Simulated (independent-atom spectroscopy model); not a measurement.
Simulated: angle-resolved photoelectron peak ratio of a uniform film on a substrate, with effective attenuation lengths from TPP-2M inelastic mean free paths (nominal band gaps) corrected for elastic scattering by the single-scattering albedo, Dirac-Hartree-Slater cross sections, magic-angle geometry in the dipole approximation. Angles are from the surface normal. Film AlAs (3.53 g/cm³) on SrTiO₃ (5.12 g/cm³), photon energy 1486.7 eV, peaks As 3p3/2 (film) and O 1s (substrate).

Attenuation lengths: 2.62 nm for the film peak in the film, 1.96 nm for the substrate peak in the film and 1.58 nm in the substrate.

Q: The model is R = R∞·[1 − exp(−d/(L_f cos θ))]/exp(−d/(L_s cos θ)), with L_f and L_s the lengths of the film and substrate peaks in the film, and R∞ = 0.6313 the ratio of the two bulk signals. How thick is the film?

```tsv
emission angle (°)	film/substrate ratio
0	0.148
10	0.151
20	0.159
30	0.175
40	0.203
45	0.225
50	0.253
55	0.293
```

A: d = 0.52 nm. At normal emission 1 − exp(−d/L_f) = 0.180 and exp(−d/L_s) = 0.767, which gives R ≈ 0.148.
